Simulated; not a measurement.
What DFT gives for CuPO$_{4}$

```
CELL_PARAMETERS angstrom
2.47867 3.66617 0.00000
2.47867 -3.66617 0.00000
0.00000 0.00000 -6.31995
ATOMIC_POSITIONS crystal
O 0.71500 0.76500 0.75000
O 0.28500 0.23500 0.25000
O 0.76500 0.71500 0.25000
O 0.23500 0.28500 0.75000
P 0.36000 0.64000 0.75000
P 0.64000 0.36000 0.25000
Cu 0.00000 0.00000 0.00000
Cu 0.00000 0.00000 0.50000
O 0.24600 0.75400 0.93800
O 0.75400 0.24600 0.43800
O 0.75400 0.24600 0.06200
O 0.24600 0.75400 0.56200
```

Method: a composed functional ({exchange: {slater: 0.5, rpbe: 0.5}, correlation: lyp}), no spin polarisation; PAW, plane waves to 420 eV, 7×7×5 Γ-centred mesh, fermi-dirac occupations (width 0.0644 eV), atoms fixed.

(1) Where is the largest force?

(2) What does the stress say?

(3) Is there a gap?

(4) Which element gives electrons and which takes them?

Origin: a known structure type with other elements, at an estimated volume, so it need not be a known compound. Caveats: many states at the Fermi level without spin polarisation, so a magnetic state may lie lower; atoms or cell far from equilibrium; forces of this functional can be a tenth off on these datasets.

Answers

(1) The largest is on O4 (and as large on other atoms): 5.17 eV/Å, components (-4.30, 2.88, 0.00). It makes 179° with the line to a nearest neighbour, P5 at 1.46 Å, pointing away from it.

(2) The pressure is 37.1 GPa (compression positive), so with the atoms held at these fractions the cell would first expand; the forces are large, so a full relaxation may end otherwise. The principal stresses 34.2, 34.4, 42.7 GPa differ, so its shape would change too.

(3) It is a metal, with about 6.7 states/eV a cell as the mean within 0.25 eV of the Fermi level, mostly O p (54 %) and Cu d (40 %).

(4) Bader charges in e: Cu +1.38, P +3.91, O -1.32. In the mean P gives up most and O takes most.

Time and hardware: the run behind this (12 atoms in its input) took 2.6 min on one thread (processor not recorded). The program was a development build.
